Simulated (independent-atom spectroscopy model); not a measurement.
# Simulated characterisation of TlBF₄

Density 5.306 g/cm³ (from a DFT-relaxed cell); formula mass 291 g/mol; mass fractions Tl 70.2 %, B 3.7 %, F 26.1 %.

**X-ray optical constants.** Computed refractive index n = 1 − δ + iβ (Henke tables, independent atoms, no near-edge structure). The attenuation length counts photoabsorption alone, and no critical angle is given where β exceeds 0.3 δ.

| hν (eV) | δ | β | attenuation length (μm) | critical angle (°) |
| --- | --- | --- | --- | --- |
| 56.2 | 6.195e-02 | 1.059e-01 | 0.0166 | – |
| 183.3 | 1.034e-02 | 2.975e-03 | 0.181 | 8.24 |
| 277 | 4.614e-03 | 2.361e-03 | 0.151 | – |
| 325 | 3.536e-03 | 2.011e-03 | 0.151 | – |
| 1486.7 | 3.374e-04 | 8.003e-05 | 0.829 | 1.49 |
| 5414.7 | 3.062e-05 | 4.156e-06 | 4.38 | 0.448 |
| 6403.8 | 2.195e-05 | 2.293e-06 | 6.72 | 0.380 |
| 6930.3 | 1.873e-05 | 1.729e-06 | 8.23 | 0.351 |
| 7960 | 1.415e-05 | 1.053e-06 | 11.8 | 0.305 |
| 9810 | 9.229e-06 | 4.982e-07 | 20.2 | 0.246 |

The total electron density is 1.34 per Å³.

**Electron mean free paths.** Computed with TPP-2M (inelastic) and free-atom Dirac partial waves (elastic, transport); the effective attenuation length for overlayers is L = λ(1 − 0.738 ω) with albedo ω = λ/(λ + λ_tr). The TPP-2M gap parameter is set to 0, which shortens the paths if the solid is an insulator. Both formulas are extrapolated above 2 keV.

TPP-2M valence count per formula unit: 34; free-electron plasmon energy 22.7 eV.

| energy (eV) | inelastic λ (nm) | elastic (nm) | transport (nm) | albedo | attenuation length (nm) |
| --- | --- | --- | --- | --- | --- |
| 186 | 0.635 | 0.558 | 1.88 | 0.252 | 0.517 |
| 200 | 0.659 | 0.578 | 2.05 | 0.243 | 0.541 |
| 500 | 1.16 | 1.07 | 4.71 | 0.198 | 0.993 |
| 653 | 1.40 | 1.28 | 5.97 | 0.191 | 1.21 |
| 700 | 1.48 | 1.34 | 6.32 | 0.189 | 1.27 |
| 1200 | 2.21 | 1.87 | 10.9 | 0.169 | 1.94 |
| 2000 | 3.31 | 2.57 | 19.5 | 0.145 | 2.95 |
| 8000 | 10.4 | 6.38 | 126 | 0.076 | 9.77 |

**Photoelectron survey.** Simulated survey. Each area is atoms × Dirac-Hartree-Slater cross section × dipole angular factor (unpolarised light) × TPP-2M mean free path, with flat transmission and tabulated elemental binding energies, so there are no chemical shifts. The TPP-2M gap parameter is set to 0, which shortens the paths if the solid is an insulator. Listed are full shells bound by more than 14 eV, with kinetic energy above 150 eV and area above 1 % of the strongest (a doublet is listed only if both partners pass the cuts on binding and kinetic energy, and then whole if its stronger partner passes 1 %); Auger lines and the 2s levels of N, O and F are left out, and shallow levels are bands in real solids.

Conditions: photon energy 1486.7 eV, 54.7° between source and analyser.

Peaks as binding energy (eV) (assignment, relative intensity): 73.5 (Tl 5p3/2, 10.9), 94.6 (Tl 5p1/2, 4.3), 117.8 (Tl 4f7/2, 97.7), 122.2 (Tl 4f5/2, 76.6), 136.0 (Tl 5s, 4.4), 188.0 (B 1s, 3.9), 385.0 (Tl 4d5/2, 90.8), 405.7 (Tl 4d3/2, 61.0), 609.5 (Tl 4p3/2, 38.0), 685.4 (F 1s, 100.0), 720.5 (Tl 4p1/2, 11.8), 846.2 (Tl 4s, 9.6).

**Photon attenuation.** Mixture-rule values, computed from tabulated elemental coefficients (Elam et al. 2002): photoabsorption, coherent and incoherent scattering.

```csv
hν (keV),μ/ρ (cm²/g),half-value layer (mm),photo (%),coherent (%),incoherent (%)
2.57,1715,0.000762,99.5,0.5,0.0
5,513.4,0.00254,98.8,1.2,0.0
6.21,300.0,0.00435,98.3,1.7,0.0
8.048,156.9,0.00833,97.2,2.7,0.0
17.48,82.85,0.0158,97.5,2.3,0.1
122.1,2.333,0.560,90.9,4.5,4.6
140.5,1.655,0.789,88.7,5.0,6.4
300,0.3054,4.28,64.9,6.8,28.3
356,0.2248,5.81,57.0,6.7,36.3
465,0.1493,8.75,44.4,6.1,49.5
```
